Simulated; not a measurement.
Given:

Starting cell, Mg$_{3}$Sb$_{2}$ (A-La2O3 type, space group P-3m1):

```
Mg3Sb2
1.0
    4.55082     0.00000     0.00000
   -2.27541     3.94112     0.00000
    0.00000     0.00000     7.18056
Sb Mg
2 3
Direct
  0.33333   0.66667   0.22416
  0.66667   0.33333   0.77584
  0.00000   0.00000   0.00000
  0.33333   0.66667   0.63261
  0.66667   0.33333   0.36739
```

Scan: atom 2 (Sb, nearest neighbour Mg at 2.822 Å; its periodic images, 4.6 Å or more away, move with it) is displaced along Cartesian z, direction (0.000, 0.000, 1.000) in Cartesian axes, by s. The other atoms stay.

Computed with PBEsol (plane waves to 420 eV, PAW, scalar-relativistic). k mesh 10×10×6 (Γ-centred), Fermi-Dirac smearing 0.05 eV. E stands for the smeared free energy. Left out: 1 of 11 points, with atoms too close for the PAW data. As the smearing reaches across the gap at some points, energies and forces of such displacements shift with the k mesh and the smearing. Mg3Sb2 was relaxed with its symmetry unable to fall. Spin-orbit coupling is left out, though Sb is heavy. The zero of ΔE is the undisplaced structure.

The scan covers s from -0.680 to 0.850 Å in 10 points.

Question: Is the energy the same for displacements of ±0.680 Å, and if not, which side lies higher?

Answer: Not even: the negative side lies higher at ±0.680 Å. With its periodic images moving along, the atom's site symmetry in this cell is 3m..

Question: What is the energy change at s = 0.850 Å?

Answer: 1232 meV/cell.

Question: What force acts on the atom along the line at s = -0.680 Å?

Answer: 6.44 eV/Å.

Question: What is the force constant k = d²E/ds² of this move at s = 0?

Answer: 4.49 eV/Å².

(For displaced atoms, the force is minus the slope of the energy, and its curvature is a force constant, which sets phonon frequencies.)
